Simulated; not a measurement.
MgO (space group Pm-3n)

```yaml
crystal:
  lattice:
    - [5.52203, 0.00000, 0.00000]
    - [0.00000, 5.52203, 0.00000]
    - [0.00000, 0.00000, 5.52203]
  atoms:
    - { symbol: Mg, position: [0.25000, 0.00000, 0.50000] }
    - { symbol: Mg, position: [0.75000, 0.00000, 0.50000] }
    - { symbol: Mg, position: [0.50000, 0.75000, 0.00000] }
    - { symbol: Mg, position: [0.50000, 0.25000, 0.00000] }
    - { symbol: Mg, position: [0.00000, 0.50000, 0.75000] }
    - { symbol: Mg, position: [0.00000, 0.50000, 0.25000] }
    - { symbol: O, position: [0.25000, 0.50000, 0.00000] }
    - { symbol: O, position: [0.75000, 0.50000, 0.00000] }
    - { symbol: O, position: [0.00000, 0.75000, 0.50000] }
    - { symbol: O, position: [0.00000, 0.25000, 0.50000] }
    - { symbol: O, position: [0.50000, 0.00000, 0.75000] }
    - { symbol: O, position: [0.50000, 0.00000, 0.25000] }
```

The slice is a {100} plane (indices of the conventional cell) through the point (0.500, 0.000, 0.750) (fractional), spanned by u = [100] and v = [010] in vectors of this cell: u (5.52 Å) and v (5.52 Å, at 90° to u). It covers one period; positions are fractions (u, v).

The numbers are results of LDA (plane waves to 420 eV, PAW, scalar-relativistic), not measurements. k mesh 5×5×5. Inside the PAW spheres the values are not all-electron values, and peaks at nuclei hang on which shells count as valence. MgO was relaxed with its symmetry unable to fall. This structure of MgO comes from the Materials Project and wasn't matched to a measured cell, so whether it has been observed is unchecked; the measured ambient cells at hand have space group No. 225.

### Question
Predict the map of the electrostatic potential energy of an electron, from the cell's mean on the slice.

### Answer
```
|xxxx*%%%##%%%@@@%%%##%%%*xxx|
|xxxx%%%%#%%%@@@@@%%%#%%%%xxx|
|xxx#%@%%%%%@@@@@@@%%%%%@%#xx|
|x*%%@@@%%%@@@@@@@@@%%%@@@%%*|
|#%%@@@@@@@@@@@@@@@@@@@@@@@%%|
|%%%%@@@@@@@@@@@@@@@@@@@@@%%%|
|#%%%%@@@@@%%%%#%%%%@@@@@%%%%|
|###%%@@@%%##*+++*##%%@@@%%##|
|##%%%@@@%#*=:. .:=*#%@@@%%%#|
|#%%%@@@%#*-   x   -*#%@@@%%%|
|%%%@@@@%#=  xxxxx  =#%@@@@%%|
|%%@@@@@%*: xxxxxxx :*%@@@@@%|
|@@@@@@@%+. xxxxxxx .+%@@@@@@|
|@@@@@@@#+ xxxxxxxxx +#@@@@@@|
|@@@@@@@%+. xxxxxxx .+%@@@@@@|
|%%@@@@@%*: xxxxxxx :*%@@@@@%|
|%%%@@@@%#=  xxxxx  =#%@@@@%%|
|#%%%@@@%#*-   x   -*#%@@@%%%|
|##%%%@@@%#*=:. .:=*#%@@@%%%#|
|###%%@@@%%##*+++*##%%@@@%%##|
|#%%%%@@@@@%%%%#%%%%@@@@@%%%%|
|%%%%@@@@@@@@@@@@@@@@@@@@@%%%|
|#%%@@@@@@@@@@@@@@@@@@@@@@@%%|
|x*%%@@@%%%@@@@@@@@@%%%@@@%%*|
|xxx#%@%%%%%@@@@@@@%%%%%@%#xx|
|xxxx%%%%#%%%@@@@@%%%#%%%%xxx|
|xxxx*%%%##%%%@@@%%%##%%%*xxx|
|xxxxx#%####%%@@@%%####%#xxxx|
```
Scale: ten equal steps from -2.00 (start of ' ') to 6.91 (end of '@'), in the order ' .:-=+*#%@'. Values: electrostatic potential energy of an electron, from the cell's mean, in eV. The map has 28 points along u (one character each, u = 0 at the left) and 28 along v (v = 0 in the bottom row). Points within 0.8 Å of a nucleus are blanked (x), as the pseudised field means little there. Values under -2 eV are set to -2. The zero, the cell's mean, hangs on the PAW cores.
